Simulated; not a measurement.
A geometry of BaTiO₃ away from equilibrium: step 3 of the relaxation of a relaxed BaTiO3 cell shaken by Gaussian noise of σ = 0.08 Å a coordinate. Calculation: PBEsol (plane waves to 420 eV, PAW, scalar-relativistic). Γ-centred k-mesh 5×5×5 on the run's cell (coarser than for final values), Fermi–Dirac smearing 0.05 eV. The plane waves were selected for a different cell earlier on the path.

```xyz
10
Lattice="3.0018 1.7280 5.7350 -3.0713 1.7637 5.7606 -0.0038 -3.5462 5.7643" Properties=species:S:1:pos:R:3 pbc="T T T"
Ti    -0.0094    -0.0116     3.9860
Ti    -0.1111    -0.0063    12.6003
Ba     0.0413     0.0025    -0.1662
Ba    -0.0119     0.0167     8.5366
O      1.3225     1.4426    10.2874
O     -2.0080     0.3542    10.1324
O      0.5687    -1.9307    10.2706
O     -1.4748    -1.9784     7.4098
O      2.2933    -0.1276     7.2628
O     -1.1039     2.1422     7.3272
```

### Question
Give the Cartesian forces on all atoms (eV/Å).

### Answer
| atom | Fx | Fy | Fz |
|---|---|---|---|
| Ti1 | 0.05 | 0.17 | -0.19 |
| Ti2 | -0.15 | 0.31 | -0.62 |
| Ba3 | -0.29 | 0.05 | -0.14 |
| Ba4 | -0.10 | -0.14 | -0.60 |
| O5 | 0.64 | -0.11 | 0.10 |
| O6 | -0.42 | 1.05 | 0.49 |
| O7 | -0.38 | -0.92 | 0.01 |
| O8 | 0.27 | -0.24 | 0.31 |
| O9 | 0.57 | -0.86 | 0.27 |
| O10 | -0.20 | 0.69 | 0.37 |

The path ends in R3m (No. 160). No spin polarisation in the result.

Of the parent cell (R-3c (No. 167)): it is a generated cell of BaTiO3: the first start was made by placing the elements on the sites of a structure type, and the end was not matched to a known phase here, so it may be hypothetical. Known forms of BaTiO3 include space group No. 99, 221.

The first start was generated by placing the elements on the sites of a structure type. A measured structure of BaTiO3 has the same space group, R3m (No. 160); the sites were not compared with it. Another known form has space group No. 99.
